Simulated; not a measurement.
RbGdSe2 (NaFeO2-type structure)

Level of theory: DFT, PBE+U (U_eff = 6 eV on Gd 4f), scalar-relativistic, collinear spin; plane waves to 420 eV with PAW datasets, Γ-centred 6×6×3 mesh, 0.05 eV Gaussian smearing; PAW files: the program's generated set soft_2.

```yaml
crystal:
  lattice:
    - [2.14671, 1.23940, 7.99613]
    - [-2.14671, 1.23940, 7.99613]
    - [0.00000, -4.95761, 15.99227]
  atoms:
    - { symbol: Rb, position: [0.50000, 0.50000, 0.25000] }
    - { symbol: Gd, position: [0.00000, 0.00000, 0.00000] }
    - { symbol: Se, position: [0.26757, 0.26757, 0.13379] }
    - { symbol: Se, position: [0.73243, 0.73243, 0.36621] }
    - { symbol: Rb, position: [0.50000, 0.50000, 0.75000] }
    - { symbol: Gd, position: [0.00000, 0.00000, 0.50000] }
    - { symbol: Se, position: [0.26757, 0.26757, 0.63379] }
    - { symbol: Se, position: [0.73243, 0.73243, 0.86621] }
```

The start was a prototype's sites filled with these elements; the Crystallography Open Database holds the compound in this structure.

Starting moments: Gd 7.7 μB on each such atom, all parallel.

The run ends ferromagnetic, with site spin moments Gd 7.01 μB.

The cell above (space group R-3m at a tolerance of 0.05 Å) comes from a relaxation within its symmetry on a finer mesh. All atoms were then moved at random (spread 0.15 Å) and the cell was relaxed without symmetry.

Problem. Is the structure a local minimum under this test?

Solution. It returns: the energy ends within 0.1 meV/atom of the undisturbed cell and space group R-3m is found again (tolerance 0.05 Å). The test covers only distortions that fit this cell.

Spin–orbit coupling, which matters for such heavy elements, is left out. Site moments are of spin, integrated over atomic spheres. No antiparallel order was tried.

Wall times with 8 atoms in the input, where recorded: PBE+U single point, 75 s; PBE+U cell relaxation, 16 min. They ran on 2 threads of Arm Neoverse V2. Launch command: `dft run input.yaml --threads 2 --pin off --max-ram 2662MiB --backend cpu --events-out ev --progress --plain --runs-dir out`. Each time covers all that its run computed. The hosts were shared, so the times are rough. The program was a development build.
